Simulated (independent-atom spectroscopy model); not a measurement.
Photoelectron survey of Y₂Ni₁₂P₇

Material: Y₂Ni₁₂P₇, density 7.058 g/cm³ (from a DFT-relaxed cell). Peak areas are calculated for a homogeneous solid (computed cross sections, dipole angular factors, TPP-2M paths, tabulated binding energies of the elements, no chemical shifts). The TPP-2M gap parameter is set to 0, which shortens the paths if the solid is an insulator. The tabulated P 2p energy lies about 5 eV above that of elemental phosphorus, near the values of phosphates. At this photon energy non-dipole terms are ignored and TPP-2M is extrapolated. Listed are full shells bound by more than 14 eV, with kinetic energy above 150 eV and area above 1 % of the strongest (a doublet is listed only if both partners pass the cuts on binding and kinetic energy, and then whole if its stronger partner passes 1 %); Auger lines and the 2s levels of N, O and F are left out, and shallow levels are bands in real solids.

Conditions: photon energy 9251.7 eV, 54.7° between source and analyser.

```csv
binding energy (eV),assignment,relative intensity
66.2,Ni 3p3/2,2.7
68.0,Ni 3p1/2,1.5
110.8,Ni 3s,6.6
189.3,P 2s,2.6
298.8,Y 3p3/2,2.7
310.6,Y 3p1/2,1.5
392.0,Y 3s,3.4
852.7,Ni 2p3/2,19.4
870.0,Ni 2p1/2,10.6
1008.6,Ni 2s,41.9
2080.0,Y 2p3/2,15.2
2145.5,P 1s,32.5
2156.0,Y 2p1/2,8.5
2373.0,Y 2s,16.1
8333.0,Ni 1s,100.0
```

Q: How do the shares of the listed intensity compare with the atomic fractions?

A: Ni: 68.9 % of the intensity, 57.1 % of the atoms; Y: 17.9 % of the intensity, 9.5 % of the atoms; P: 13.2 % of the intensity, 33.3 % of the atoms. Subshell cross sections and mean free paths differ from peak to peak.
